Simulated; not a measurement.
An input:

Input:
```yaml
crystal:
  lattice:
    - [0.0, 2.35749, 2.35749]
    - [2.35749, 0.0, 2.35749]
    - [2.35749, 2.35749, 0.0]
  atoms:
    - { symbol: Co, position: [0.0, 0.0, 0.0], spin: 3.0 }
    - { symbol: Al, position: [0.5, 0.5, 0.5], spin: 0.0 }
kpoints:
  mp_grid: { grid: [12, 12, 12] }
hamiltonian:
  xc: r2scan
  pseudopotentials: { kind: paw }
magnetization: { spin_polarized: true }
scf:
  occupations: { method: gaussian, width: 0.1 }
relax:
  f_tol: 0.02
  max_steps: 150
  cell: {}
output: { eigenvalues: true, populations: true }
```

Task: How many symmetry operations and irreducible k-points will the run report?

Result: 48 operations, 72 of 1728 k-points.

Task: With a cutoff of 500 eV, how many plane waves at Γ?

Result: 645.

It took very roughly 50 core-seconds on shared server cores.

Space group Fm-3m (rock salt), a hypothetical cell for CoAl. The start of the workflow was typed in or built on a structure type; neither database checked (COD, Materials Project) lists it. Its standing as an ambient phase is unchecked. Symmetry was held in the r²SCAN relaxation; its stability against distortions is not shown here. The run shown starts from the moments given but loses them and ends non-magnetic; the last run of the workflow is antiferromagnetic, chosen from 3 collinear starts compared on coarse meshes (ties went to the first, and starts can fall back to one state), not a proven ground state. Its formation energy is positive at this level, so the cell may be metastable or incomplete.

Potentials: the later of the program's two PAW sets.

The program is a plane-wave DFT code.
